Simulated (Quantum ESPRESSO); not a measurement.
## BaHI (P4/nmm) under strain

```
BaHI
1.0
    4.77581     0.00000     0.00000
    0.00000     4.77581     0.00000
    0.00000     0.00000     7.80023
Ba H I
2 2 2
Direct
  0.50000   0.00000   0.82863
  0.00000   0.50000   0.17137
  0.50000   0.50000   0.00000
  0.00000   0.00000   0.00000
  0.00000   0.50000   0.66005
  0.50000   0.00000   0.33995
```
The cell was made here from a computed Materials Project entry: atoms relaxed in the unchanged cell (PBE without dispersion, pw.x of a modified build of Quantum ESPRESSO, symmetry kept). The parent is BaHI in P4/nmm; whether this form has been observed was not checked. Stability against distortions was not tested.

The last row's change in full: strained by +2 % along the unique axis and by -1 % across it, atoms relaxed (PBE, pw.x of Quantum ESPRESSO); the other rows go along the same path.

Method: field gradients by the PAW reconstruction of the field gradient on a scalar-relativistic PBE ground state (Quantum ESPRESSO, JTH datasets), 30 Ha, k-mesh 5×5×3 through Γ. Values are those of the named site's first atom. Cores are frozen. Against all-electron runs on small test molecules, this scheme's |Vzz| missed by −3 to +1 % on H. Ba, I had no test against all-electron runs. Spin–orbit coupling is left out, a limit on Ba, I.

Unchanged cell: Vzz Ba (a.u.) = 0.466, Vzz I (a.u.) = 0.126.

Q: How do these values move along the path (axial strain (%): -2, +2)?

A: 
```json
[
 {"axial strain (%)": "-2", "Vzz Ba (a.u.)": "0.420", "Vzz I (a.u.)": "0.169"},
 {"axial strain (%)": "0", "Vzz Ba (a.u.)": "0.466", "Vzz I (a.u.)": "0.126"},
 {"axial strain (%)": "+2", "Vzz Ba (a.u.)": "0.500", "Vzz I (a.u.)": "0.084"}
]
```
